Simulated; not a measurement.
BAs: computed property card

BAs:
```
CELL_PARAMETERS angstrom
      3.42900     0.00000     0.00000
     -1.71450     2.96960     0.00000
      0.00000     0.00000     7.40259
ATOMIC_POSITIONS crystal
  B  0.50000 0.00000 0.50000
  B  0.00000 0.50000 0.16667
  B  0.50000 0.50000 0.83333
  As 0.50000 0.00000 0.00000
  As 0.00000 0.50000 0.66667
  As 0.50000 0.50000 0.33333
```

Space group P6_222 (No. 180); conventional cell a = b = 3.4290 Å, c = 7.4026 Å, α = β = 90.00°, γ = 120.00°.

Method: the unnamed program at the PBEsol level (PAW). Structure relaxed to zero pressure with the same functional. Other levels are named where they apply.

### Cell and energy

| Item | Value |
|---|---|
| Volume per atom | 12.56 Å³ |
| Density | 5.67 g/cm³ |
| Formation energy from the elements (no fitted shifts) | 36 kJ/mol of atoms |

### Electronic structure

| Item | Value |
|---|---|
| Band gap | 0.31 eV (indirect) |
| Valence-band maximum | at Γ |
| Conduction-band minimum | at M (3 equivalent valleys) |
| Smallest direct gap on the standard path | 2.10 eV |
| Electron effective mass | 0.19, 0.32, 0.32 mₑ (principal values) |
| Electron effective mass with spin–orbit coupling | 0.19, 0.32, 0.32 mₑ (principal values) |
| Hole effective mass | 0.20, 0.41, 0.41 mₑ (principal values) |
| HSE06 gap on the PBEsol cell | 0.90 eV |
| Gap with spin–orbit coupling | 0.31 eV |

### Mechanics

| Item | Value |
|---|---|
| Bulk modulus (Birch–Murnaghan fit) | 147 GPa |
| Pressure derivative B′ | 4.2 |
| Elastic constants (relaxed ions, GPa) | C11 = 335, C12 = 39.8, C13 = 65.6, C33 = 313, C44 = 169 |
| Mechanical stability | stable (all eigenvalues of C positive) |
| Hill bulk and shear moduli | 147 and 150 GPa |
| Young's modulus | 336 GPa |
| Poisson's ratio | 0.12 |
| Debye temperature from the elastic constants | 722 K |
| Piezoelectric stress constants (proper, relaxed ions, C/m²) | e14 = -0.44, e25 = 0.44 |

### Dielectric response

| Property | Value |
|---|---|
| Electronic dielectric constant ε∞ (DFPT) | 15.1 (xx = yy), 17.3 (zz) |
| Static dielectric constant ε0 (ions relaxed, cell fixed) | 15.4 (xx = yy), 17.3 (zz) |
| Born charges (a third of the trace) | B -0.25, As +0.25 e |

### Phonons

| Quantity | Result |
|---|---|
| Highest zone-centre frequency (without LO–TO term) | 664 cm⁻¹ |
| Zone-centre stability | no imaginary mode at Γ |

The start of the workflow was typed in or built on a structure type; neither database checked (COD, Materials Project) lists it. It is not the phase usual at ambient conditions (space group No. 216). The PBEsol relaxation kept the symmetry of its start. Its formation energy is positive at this level, so the cell may be metastable or incomplete. Signs of piezoelectric constants follow the polarity of the cell as given. The references are the lowest solids computed at this level, not always the standard phases. Scalar-relativistic: spin–orbit coupling is off unless named, which matters more the heavier the elements.

Potentials: the earlier of the program's two PAW sets. The files were generated under PBE; for other functionals the program regenerates the frozen cores, and for LDA and PBEsol the local potential too.
